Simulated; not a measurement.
Ge$_{4}$Ir:
```yaml
crystal:
  lattice:
    - [6.19911, 0.00000, 0.00000]
    - [-3.09955, 5.36859, 0.00000]
    - [0.00000, 0.00000, 7.79241]
  atoms:
    - { symbol: Ge, position: [0.00000, 0.61838, 0.66667] }
    - { symbol: Ge, position: [0.38162, 0.38162, 0.00000] }
    - { symbol: Ge, position: [0.61838, 0.00000, 0.33333] }
    - { symbol: Ge, position: [0.00000, 0.08220, 0.66667] }
    - { symbol: Ge, position: [0.91780, 0.91780, 0.00000] }
    - { symbol: Ge, position: [0.08220, 0.00000, 0.33333] }
    - { symbol: Ge, position: [0.77916, 0.26416, 0.88537] }
    - { symbol: Ge, position: [0.73584, 0.51500, 0.21871] }
    - { symbol: Ge, position: [0.48500, 0.22084, 0.55204] }
    - { symbol: Ge, position: [0.26416, 0.77916, 0.11463] }
    - { symbol: Ge, position: [0.51500, 0.73584, 0.78129] }
    - { symbol: Ge, position: [0.22084, 0.48500, 0.44796] }
    - { symbol: Ir, position: [0.68479, 0.68479, 0.50000] }
    - { symbol: Ir, position: [0.31521, 0.00000, 0.83333] }
    - { symbol: Ir, position: [0.00000, 0.31521, 0.16667] }
```

Relaxed with PBEsol. Special points in fractions of this cell's reciprocal vectors: Γ (0.000, 0.000, 0.000); M (0.500, 0.000, 0.000); K (0.333, 0.333, 0.000); A (0.000, 0.000, 0.500); L (0.500, 0.000, 0.500); H (0.333, 0.333, 0.500).

List the band energies nearest the Fermi level at these points for PBEsol with spin–orbit coupling (plane waves, PAW).

In eV from the Fermi level; about four levels below and three above (degenerate sets whole), none deeper than 8.9 eV; points with the same levels are listed once.

| k | below | above |
|---|---|---|
| Γ | -0.78 -0.78 -0.75 -0.75 | 1.58 1.58 2.04 2.04 |
| M | -0.26 -0.26 -0.20 -0.20 | 0.68 0.68 0.79 0.79 |
| K | -0.33 -0.33 -0.24 -0.22 | 0.94 0.94 1.24 1.24 |
| A | -0.89 -0.89 0.00 0.00 | 0.10 0.10 0.15 0.15 |
| L | -0.59 -0.59 -0.04 -0.04 | 0.49 0.49 1.29 1.29 |
| H | -0.28 -0.28 -0.17 -0.17 | 0.43 0.44 0.47 0.47 |

Space group P3_121. The first step of the workflow began from a Materials Project structure, measured or hypothetical; the Crystallography Open Database copy checked does not list it. Whether it is the stable phase at ambient conditions was not checked. Symmetry was held in the PBEsol relaxation; whether a distortion lowers the energy is not shown. The run is not spin-polarised.

Potentials: the later of the program's two PAW sets.
